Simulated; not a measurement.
CsGeI$_{3}$:
```xyz
5
Lattice="4.1229 2.3804 3.3940 -4.1229 2.3804 3.3940 0.0000 -4.7607 3.3940" Properties=species:S:1:pos:R:3 pbc="T T T"
I      2.0573    -1.1878     3.4808
I      0.0000     2.3756     3.4808
I     -2.0573    -1.1878     3.4808
Cs     0.0000     0.0000     0.0981
Ge     0.0000     0.0000     5.3638
```

Relaxed with PBEsol.

Task: Decompose the optical modes at the zone centre into irreducible representations, and say which are infrared and Raman allowed.

Result: Point group 3m: Γ_opt = 3A1 + A2 + 4E. Infrared: A1, E. Raman: A1, E.

Task: Assign frequencies (DFPT, the unnamed program at the PBEsol level (PAW); without the LO–TO term).

Result: A1 31, E 33, A2 40, E 41, E 45, A1 54, E 78, A1 85 cm⁻¹.

Space group R3m. The workflow started from an entry of the Crystallography Open Database (COD, 293 K). Its standing as an ambient phase is unchecked. The cell was relaxed with PBEsol under the symmetry of its start; of distortions, only those at the zone centre were tested. Spin–orbit coupling is left out wherever it is not named.

Potentials: the later of the program's two PAW sets.
